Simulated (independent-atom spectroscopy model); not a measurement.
Ba₃Ta₂ZnO₉: electron backscattering and penetration

Material: Ba₃Ta₂ZnO₉, density 7.662 g/cm³ (from a DFT-relaxed cell). Simulated by single-scattering Monte Carlo in a thick homogeneous target (6000 tracks per energy, so values carry statistical noise): Dirac partial-wave elastic cross sections of free atoms and continuous slowing down by the Joy-Luo formula, without straggling or secondary electrons. Tracks are followed down to 3 % of the beam energy or 100 eV, whichever is larger.

Input settings:

```yaml
task: "sem"
elements: ["Ba", "Ta", "Zn", "O"]
counts: [3, 2, 1, 9]
density: 7.662   # g/cm^3
beam_energy: [2, 3, 15]   # keV
tilt: 0   # deg
```

Beam tilt 0° from the normal.

```
beam (keV)  backscatter coefficient  mean exit energy / beam energy  depth holding 99 % of tracks (nm)  median deposition depth (nm)  radius holding 90 % of exits (nm)
         2                     0.36                            0.71                                 41                            12                                 18
         3                     0.35                            0.71                                 71                            21                                 33
        15                     0.38                            0.73                                790                           230                                410
```

Run: 0.56 s of CPU time on 1 thread of Intel(R) Xeon(R) Processor @ 2.60GHz (shared host), peak memory 0.87 GiB.
